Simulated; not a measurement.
## K2PtC6N6, one structure, two calculations

Cell: a measured structure from the Crystallography Open Database (COD), ions relaxed with PBE at fixed cell.

```cif
data_K2PtC6N6
_symmetry_space_group_name_H-M 'P-31m'
_symmetry_Int_Tables_number 162
_cell_length_a 7.3928
_cell_length_b 7.3928
_cell_length_c 6.6613
_cell_angle_alpha 90.000
_cell_angle_beta 90.000
_cell_angle_gamma 120.000
loop_
_atom_site_label
_atom_site_type_symbol
_atom_site_symmetry_multiplicity
_atom_site_Wyckoff_symbol
_atom_site_fract_x
_atom_site_fract_y
_atom_site_fract_z
K K 2 d 0.3333 0.6667 0.5000
Pt Pt 1 a 0.0000 0.0000 0.0000
C C 6 k 0.2230 0.2230 0.1740
N N 6 k 0.3513 0.3513 0.2751
```

One atom of each set is listed.

First run. Computed with an electronic-structure code: DFT, PBE, plane waves and PAW, scalar-relativistic, 420 eV cutoff, Γ-centred 5×5×5 k-points, Fermi–Dirac smearing 0.05 eV.

```json
{"site": "K", "V_zz (10²¹ V/m²)": "0.75", "η": "0.00"}
{"site": "Pt", "V_zz (10²¹ V/m²)": "-0.48", "η": "0.00"}
{"site": "C", "V_zz (10²¹ V/m²)": "-3.97", "η": "0.08"}
{"site": "N", "V_zz (10²¹ V/m²)": "-7.23", "η": "0.00"}
```

Second run. The same atoms and settings, except that the cutoff is 300 eV.

Problem. Given the first result, estimate the second.

Solution. 

| site | V_zz | η | change of V_zz |
| --- | --- | --- | --- |
| K | 0.74 | 0.00 | -0.01 |
| Pt | -0.48 | 0.00 | 0.00 |
| C | -3.60 | 0.08 | +0.37 |
| N | -6.62 | 0.00 | +0.61 |

The largest change of V_zz is on N, from -7.23 to -6.62. In per cent, |V_zz| changes by -2 on K, -9 on C, -9 on N (all sites that start above 0.5).

Spin–orbit coupling is left out, which by the program's warning shifts gradients at and beside heavy atoms such as Pt by some per cent, and by up to a factor of two. The database entry as given showed forces above 3 eV/Å or a pressure above 30 GPa, though relaxing it moves no atom far.

Run times: of two timed runs behind this (inputs of 15 atoms), the shorter took 25 s of wall time and the longer 98 s, on one thread of Arm Neoverse V1. Launch command: `dft run input.yaml --threads 1 --pin off --max-ram 3072MiB --backend cpu --events-out ev --progress --plain --runs-dir out`. The hosts were shared with other jobs. The program was a development build.
